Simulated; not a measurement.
P:
```yaml
crystal:
  lattice:
    - [3.28940, 0.00000, 0.00000]
    - [0.00000, 4.54958, 0.00000]
    - [0.00000, 0.00000, 42.00000]
  atoms:
    - { symbol: P, position: [0.00000, 0.66177, 0.45910] }
    - { symbol: P, position: [0.50000, 0.33823, 0.45910] }
    - { symbol: P, position: [0.00000, 0.83868, 0.40924] }
    - { symbol: P, position: [0.50000, 0.16132, 0.40924] }
    - { symbol: P, position: [0.00000, 0.16132, 0.59076] }
    - { symbol: P, position: [0.50000, 0.83868, 0.59076] }
    - { symbol: P, position: [0.00000, 0.33823, 0.54090] }
    - { symbol: P, position: [0.50000, 0.66177, 0.54090] }
```
Free-standing layer in the xy plane with vacuum along z and no interaction between images.

Relaxed with r²SCAN+D4. Special points in fractions of this cell's reciprocal vectors: Γ (0.000, 0.000, 0.000); X (0.500, 0.000, 0.000); S (0.500, 0.500, 0.000); Y (0.000, 0.500, 0.000).

Task: List the band energies nearest the valence-band maximum at these points for the unnamed program at the r²SCAN+D4 level (PAW).

Result: In eV from the valence-band maximum; about four levels below and three above (degenerate sets whole), none deeper than 8.9 eV; points with the same levels are listed once.

| k | below | above |
|---|---|---|
| Γ | -2.22 -1.73 -0.59 0.00 | 0.25 1.39 1.47 |
| X | -2.57 -2.57 -2.18 -2.18 | 1.14 1.14 1.23 1.23 |
| S | -1.58 -1.58 -1.54 -1.54 | 1.89 1.89 2.80 2.80 |
| Y | -1.79 -1.61 -1.57 -1.27 | 1.86 2.01 2.14 |

Space group Pccm (bilayer, started shifted by b/2). The layer was typed in or built on a layer type; whether it exists free-standing was not checked. The cell was relaxed with r²SCAN+D4 under the symmetry of its start; its stability against distortions is not shown here.

Potentials: the later of the program's two PAW sets.
